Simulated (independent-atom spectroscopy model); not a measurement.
# X-ray reflectivity of AlN / Si

Simulated: specular X-ray reflectivity by Parratt recursion with Névot-Croce roughness and Henke factors; no beam divergence or background; θ is the grazing angle of incidence, not 2θ. Photon energy 10000 eV; layers from the top.

| layer | density (g/cm³) | thickness (nm) | roughness of its top (nm) |
| --- | --- | --- | --- |
| AlN | 3.08 | 6.77 | 0.29 |
| Si | 2.33 | substrate | 0.63 |

| θ (°) | log₁₀ R |
| --- | --- |
| 0.1 | 0.00 |
| 0.15 | -0.01 |
| 0.2 | -0.57 |
| 0.25 | -1.07 |
| 0.3 | -1.45 |
| 0.35 | -1.80 |
| 0.4 | -2.15 |
| 0.45 | -2.51 |
| 0.5 | -2.85 |
| 0.55 | -3.10 |
| 0.6 | -3.23 |
| 0.65 | -3.28 |
| 0.7 | -3.32 |
| 0.75 | -3.39 |
| 0.8 | -3.49 |
| 0.85 | -3.62 |
| 0.9 | -3.79 |
| 0.95 | -3.97 |
| 1 | -4.15 |
| 1.05 | -4.29 |
| 1.1 | -4.36 |
| 1.15 | -4.40 |
| 1.2 | -4.43 |
| 1.25 | -4.47 |
| 1.3 | -4.53 |
| 1.35 | -4.61 |
| 1.4 | -4.72 |
| 1.45 | -4.84 |
| 1.5 | -4.95 |
| 1.55 | -5.05 |
| 1.6 | -5.13 |
| 1.65 | -5.18 |
| 1.7 | -5.22 |
| 1.75 | -5.27 |
| 1.8 | -5.32 |
| 1.85 | -5.39 |
| 1.9 | -5.46 |
| 1.95 | -5.55 |
| 2 | -5.63 |
| 2.05 | -5.71 |
| 2.1 | -5.78 |
| 2.15 | -5.84 |
| 2.2 | -5.90 |
| 2.25 | -5.95 |
| 2.3 | -6.01 |
| 2.35 | -6.07 |
| 2.4 | -6.13 |
| 2.45 | -6.20 |
| 2.5 | -6.27 |
| 2.55 | -6.34 |
| 2.6 | -6.40 |
| 2.65 | -6.47 |
| 2.7 | -6.53 |
| 2.75 | -6.59 |
| 2.8 | -6.65 |
| 2.85 | -6.71 |
| 2.9 | -6.77 |
| 2.95 | -6.84 |
| 3 | -6.90 |
| 3.05 | -6.97 |

The reflectivity stays below one half from 0.2° on. Away from its ends the grid shows no minima deeper than 0.02 in log₁₀ R, and log₁₀ R is -7.0 at 3.05°.
